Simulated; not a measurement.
NaCl (rock salt), relaxed with LDA (plane waves, PAW): a = 5.464 Å, b = 5.464 Å, c = 5.464 Å, α = 90.00°, β = 90.00°, γ = 90.00°.

```
Property        Value
--------------  -----
gap (eV)         5.07
ΔH_f (eV/atom)  -1.83
```

**Question.** The same phase is relaxed and computed with PBE in the same code. What are the cell and these values now?

**Answer.** a = b = c = 5.6959 Å, α = β = γ = 90.00°.

- gap (eV) = 5.00
- ΔH_f (eV/atom) = -1.82

All cells were relaxed under the symmetry of their starts (and spin orders); stability against distortions was not tested throughout.

Potentials: the later of the program's two PAW sets.

The program is a plane-wave DFT code.

Formation energies count from the lowest solids of the elements computed at the same level, not from gases.
